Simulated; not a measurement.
Relaxed HgS (cinnabar type, space group P3_221):

```
CELL_PARAMETERS angstrom
      4.13867     0.00000     0.00000
     -2.06933     3.58419     0.00000
      0.00000     0.00000     9.40786
ATOMIC_POSITIONS crystal
  Hg 0.71009 0.00000 0.66667
  Hg 0.00000 0.71009 0.33333
  Hg 0.28991 0.28991 0.00000
  S  0.49985 0.00000 0.16667
  S  0.00000 0.49985 0.83333
  S  0.50015 0.50015 0.50000
```

The numbers are results of PBEsol (plane waves to 420 eV, PAW, scalar-relativistic), not measurements. k mesh 8×8×3 (Γ-centred), Fermi-Dirac smearing 0.05 eV. HgS was relaxed with its symmetry unable to fall. Spin-orbit coupling is left out, though Hg is heavy.

One atom of the cell was then moved (with its periodic images), all else fixed, and the forces (eV/Å) came out as:

| atom | Fx | Fy | Fz |
|---|---|---|---|
| Hg1 | 0.027 | 0.588 | 0.412 |
| Hg2 | -0.014 | -0.018 | 0.001 |
| Hg3 | 0.277 | -0.087 | 0.259 |
| S4 | -0.009 | 0.091 | -0.014 |
| S5 | -0.379 | -0.491 | -0.588 |
| S6 | 0.099 | -0.083 | -0.070 |

Task: Which atom was moved, and by which vector (Å)?

Result: S5, by (0.14, 0.14, 0.00), 0.19 Å in all.

(A displaced cell: forces are minus the slopes of the energy, force constants its curvatures, and phonons follow from these.)
